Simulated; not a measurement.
MgO:
```cif
data_Mg4O4
_chemical_formula_sum 'Mg4 O4'
_space_group_name_H-M_alt 'P 1'
_space_group_IT_number 1
_cell_length_a 5.51074
_cell_length_b 5.51074
_cell_length_c 3.27642
_cell_angle_alpha 90.000
_cell_angle_beta 90.000
_cell_angle_gamma 90.000
loop_
_space_group_symop_operation_xyz
  'x, y, z'
loop_
_atom_site_label
_atom_site_type_symbol
_atom_site_fract_x
_atom_site_fract_y
_atom_site_fract_z
_atom_site_occupancy
Mg1 Mg 0.32053 0.67947 0.00000 1
Mg2 Mg 0.67947 0.32053 0.00000 1
Mg3 Mg 0.82053 0.82053 0.50000 1
Mg4 Mg 0.17947 0.17947 0.50000 1
O1 O 0.31657 0.31657 0.00000 1
O2 O 0.68343 0.68343 0.00000 1
O3 O 0.18343 0.81657 0.50000 1
O4 O 0.81657 0.18343 0.50000 1
```

This is the PBEsol-relaxed structure.

Task: All from PBEsol in a plane-wave PAW code, unless another level is named. Give the Born charges (a third of the trace).

Result: Mg +1.80, O -1.80 e.

Task: And the static dielectric constant ε0 (ions relaxed, cell fixed)?

Result: 6.13 (xx = yy), 5.08 (zz).

Task: Next, the electronic dielectric constant ε∞ (DFPT)?

Result: 3.01 (xx = yy), 2.96 (zz).

Space group P4_2/mnm. The start of the workflow was typed in or built on a structure type; neither database checked (COD, Materials Project) lists it. It is not the phase usual at ambient conditions (space group No. 225). The PBEsol relaxation kept the symmetry of its start; whether a distortion lowers the energy is not shown.

Potentials: the earlier of the program's two PAW sets. The files were generated under PBE; for other functionals the program regenerates the frozen cores, and for LDA and PBEsol the local potential too.
